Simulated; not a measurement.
MnGe₂N₄:
```
CELL_PARAMETERS angstrom
      3.04359     0.00000     0.00000
     -1.52179     2.63582     0.00000
      0.00000     0.00000    40.00000
ATOMIC_POSITIONS crystal
  N  0.33333 0.66667 0.41272
  Ge 0.66667 0.33333 0.42817
  N  0.66667 0.33333 0.47513
  Mn 0.00000 0.00000 0.50000
  N  0.33333 0.66667 0.52487
  Ge 0.33333 0.66667 0.57183
  N  0.66667 0.33333 0.58728
```
The run is spin-polarised; directions of the spins, atom by atom: 0 0 0 ↑ 0 0 0.
The layer is periodic in x and y and isolated along z.

Relaxed with PBE.

Question: All from plane-wave PAW PBE, unless another level is named. Give the electron effective mass, in the valley at M.

Answer: 0.51 along x, 3.7 along y (mₑ), for the M point that lies along y from Γ.

Question: Predict the electron affinity (Kohn–Sham).

Answer: 5.53 eV.

Question: What about the ionisation potential (Kohn–Sham)?

Answer: 6.23 eV.

Space group P-3m1 (MA2Z4 (octahedral core, outer Z over the far inner Z)-type). The layer was typed in or built on a layer type; whether it exists free-standing was not checked. Symmetry was held in the PBE relaxation; its stability against distortions is not shown here. All values are for the ferromagnetic state, which is not the ground state found here: on coarse meshes, an antiferromagnetic order in a doubled cell came out slightly lower in energy, with a wider gap (0.88 against 0.71 eV). No Hubbard U is applied. Spin–orbit coupling is left out wherever it is not named.

Potentials: the later of the program's two PAW sets.

Edges and masses are those of Kohn–Sham bands, whose gap is no quasiparticle gap.
